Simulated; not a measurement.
# Two inputs for CdSe with potassium replacing Cd

Cell: a supercell of CdSe (wurtzite type, P6_3mc) built from a structure deposited in the COD (the entry's cell lengths or inner coordinates differ somewhat from later room-temperature determinations), with all atoms left at the host's positions.

```cif
data_KCd15Se16
_symmetry_space_group_name_H-M 'P3m1'
_symmetry_Int_Tables_number 156
_cell_length_a 8.6000
_cell_length_b 8.6000
_cell_length_c 14.0400
_cell_angle_alpha 90.000
_cell_angle_beta 90.000
_cell_angle_gamma 120.000
loop_
_atom_site_label
_atom_site_type_symbol
_atom_site_symmetry_multiplicity
_atom_site_Wyckoff_symbol
_atom_site_fract_x
_atom_site_fract_y
_atom_site_fract_z
K K 1 a 0.0000 0.0000 0.0000
Cd2 Cd 1 a 0.0000 0.0000 0.5000
Cd3 Cd 3 d 0.0000 0.5000 0.0000
Cd4 Cd 3 d 0.0000 0.5000 0.5000
Cd9 Cd 3 d 0.1667 0.8333 0.2500
Cd10 Cd 3 d 0.1667 0.8333 0.7500
Cd15 Cd 1 c 0.6667 0.3333 0.2500
Cd16 Cd 1 c 0.6667 0.3333 0.7500
Se17 Se 1 a 0.0000 0.0000 0.1925
Se18 Se 1 a 0.0000 0.0000 0.6925
Se19 Se 3 d 0.0000 0.5000 0.1925
Se20 Se 3 d 0.0000 0.5000 0.6925
Se25 Se 3 d 0.1667 0.8333 0.4425
Se26 Se 3 d 0.1667 0.8333 0.9425
Se31 Se 1 c 0.6667 0.3333 0.4425
Se32 Se 1 c 0.6667 0.3333 0.9425
```

One atom of each set is listed.

Reference run. Computed with an electronic-structure code: DFT, PBE, plane waves and PAW, scalar-relativistic, 420 eV cutoff, Γ-centred 3×3×2 k-points, Fermi–Dirac smearing 0.01 eV, cell charge -1.

**Question.** The input is changed as follows: `kpoints.mp_grid.shift`: not typed → [0.5, 0.5, 0.5]; `basis.ecutwfc`: not typed → 58.8 Ry; `scf.mixing.preconditioner`: not typed → ldos. What happens to V_zz (10²¹ V/m²) and η?

**Answer.** 

```json
{"site": "K", "V_zz reference": "1.19", "η reference": "0.00", "V_zz changed": "1.18", "η changed": "0.01"}
{"site": "Cd3", "V_zz reference": "5.21", "η reference": "0.11", "V_zz changed": "5.18", "η changed": "0.12"}
{"site": "Cd12", "V_zz reference": "1.02", "η reference": "0.56", "V_zz changed": "0.97", "η changed": "0.64"}
{"site": "Se17", "V_zz reference": "-20.5", "η reference": "0.00", "V_zz changed": "-20.8", "η changed": "0.02"}
{"site": "Se18", "V_zz reference": "-0.97", "η reference": "0.00", "V_zz changed": "-1.10", "η changed": "0.29"}
{"site": "Se19", "V_zz reference": "-2.88", "η reference": "0.44", "V_zz changed": "-3.04", "η changed": "0.37"}
{"site": "Se23", "V_zz reference": "-2.88", "η reference": "0.44", "V_zz changed": "-3.04", "η changed": "0.54"}
{"site": "Se20", "V_zz reference": "-1.44", "η reference": "0.66", "V_zz changed": "-1.57", "η changed": "0.51"}
{"site": "Se27", "V_zz reference": "-3.09", "η reference": "0.14", "V_zz changed": "-3.26", "η changed": "0.20"}
{"site": "Se26", "V_zz reference": "-23.6", "η reference": "0.05", "V_zz changed": "-23.5", "η changed": "0.05"}
{"site": "Se28", "V_zz reference": "-23.6", "η reference": "0.05", "V_zz changed": "-23.7", "η changed": "0.03"}
{"site": "Se32", "V_zz reference": "1.21", "η reference": "0.00", "V_zz changed": "1.05", "η changed": "0.32"}
```

The largest change of V_zz is on Se17, from -20.5 to -20.8. In per cent, |V_zz| changes by -1 on K, -5 to -1 on Cd, -13 to +13 on Se (all sites that start above 0.5). Where |V_zz| stays above 0.1, η moves most on Se32, from 0.00 to 0.32. The table leaves out 11 of the 23 sites, with |V_zz| up to 3.81; their tensors move by 0.24 at most along any direction. The statements above cover all sites. Symmetry makes η zero on K, Se17, Se18, Se32; the changed mesh lacks the crystal's symmetry, and the η that it gives there is an artefact. SCF iterations: 9 and 11. New warnings: slots ram shed, symmetry narrowed by mesh.

On the reference run: The defect repeats with the cell of 32 atoms, so it feels its images: sites between two images don't show the values beside a lone defect, and zeros or small values of η there can come from the images' arrangement. Cd and Se carry a gradient in the pure host already, so the values there aren't the defect's effect alone. A uniform background compensates the cell's charge. Without spin–orbit coupling (the program notes it for Cd) the gradients can shift by some per cent, and by up to a factor of two, as the program warns. With a gap of 0.6 eV on this mesh, small gradients can still move by 0.1 × 10²¹ V/m² or more as the k-mesh gets denser. The neighbours have not yet relaxed around the defect (largest force 2.1 eV/Å), so a real crystal will differ.

Of two timed runs behind this (inputs of 32 atoms), the shorter needed 46 s of wall time and the longer 2.7 min, on 4 threads of Intel Xeon 6975P-C (Granite Rapids). Launch command: `dft run input.yaml --threads 4 --pin off --max-ram 8192MiB --backend cpu --events-out ev --progress --plain --runs-dir out`. The machines were shared with other jobs. The program was a development build.
